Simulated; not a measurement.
SiC$_{3}$ (P-4m2), relaxed with PBEsol (plane waves, PAW): a = 2.7834 Å, b = 2.7834 Å, c = 4.0971 Å, α = 90.00°, β = 90.00°, γ = 90.00°.

| Item | Result |
|---|---|
| gap (eV) | 1.15 |
| ΔH_f (eV/atom) | 0.43 |
| B₀ by P(V) fit (GPa) | 287 |
| K_Hill (GPa) | 289 |
| G_Hill (GPa) | 264 |
| electron conductivity mass (mₑ) | 0.47 |
| Θ_D (K) | 1450 |

Problem. The same phase is relaxed and computed with r²SCAN in the same code. What are the cell and these values now?

Solution. a = b = 2.7967 Å, c = 4.0909 Å, α = β = γ = 90.00°.

gap (eV): 1.64
ΔH_f (eV/atom): 0.48
B₀ by P(V) fit (GPa): 286
K_Hill (GPa): 289
G_Hill (GPa): 277
electron conductivity mass (mₑ): 0.47
Θ_D (K): 1490

Typed or built starts, not in the databases checked: SiC3, P-4m2 (C on 1a, C on 2g, Si on 1c). All cells were relaxed under the symmetry of their starts (and spin orders); stability against distortions was not tested throughout.

Potentials: the earlier of the program's two PAW sets. The files were generated under PBE; for other functionals the program regenerates the frozen cores, and for LDA and PBEsol the local potential too.

The program is a plane-wave DFT code.

Formation energies count from the lowest solids of the elements computed at the same level, not from gases.
